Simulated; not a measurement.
The relaxed structure here is a generated cell of WS2: the first start was made by a random draw of sites in a space group, and the end was not matched to a known phase here, so it may be hypothetical. Known forms of WS2 include space group No. 194.

The end point of a relaxation of WS2. Space group Immm (No. 71). Level of theory: PBE (plane waves to 420 eV, PAW, scalar-relativistic).

Space group Immm (No. 71); a = 3.2367 Å, b = 4.4864 Å, c = 6.4520 Å, α = 90.00°, β = 90.00°, γ = 90.00°

```
atom  site  symmetry       x       y       z
----  ----  --------  ------  ------  ------
S       4j       mm2  0.0000  0.5000  0.2074
W       2a       mmm  0.0000  0.0000  0.0000
```
(The calculation used a cell of 3 atoms; values per cell refer to that cell.)

For WS2, the volume per atom comes out as 15.62 Å³. The band gap is zero (metallic) and the density of states at the Fermi level is about 0.29 states/eV/atom (0.05 eV Fermi–Dirac broadening, 18×18×18 k-mesh). The shortest distances is S–W 2.49 Å; S–S 2.68 Å; W–W 3.24 Å and the k-mesh is 18×18×18.

Band energies at high-symmetry points (eV from the Fermi level; labels of this space group; no spin-orbit coupling), from −5 eV up to 2.8 eV:

| point | energies |
|---|---|
| Γ | -4.75 -2.54 -2.36 -0.61 -0.24 0.02 |
| X | -3.32 -2.21 -2.13 -2.02 -0.18 0.69 1.62 |
| F2 | -3.93 -3.60 -2.46 -0.42 1.03 1.59 2.70 |
| Σ0 | -3.93 -3.60 -2.46 -0.42 1.03 1.59 2.70 |
| Y0 | -3.18 -2.65 -2.31 -1.77 0.20 0.97 1.48 1.57 |
| U0 | -3.18 -2.65 -2.31 -1.77 0.20 0.97 1.48 1.57 |
| R | -4.92 -4.08 -2.14 -1.33 2.01 2.33 |
| W | -3.11 -3.00 -0.68 -0.17 1.07 2.39 |

No spin polarisation in the result.

The run could not lose the symmetry of its start, so the end can be a saddle point.
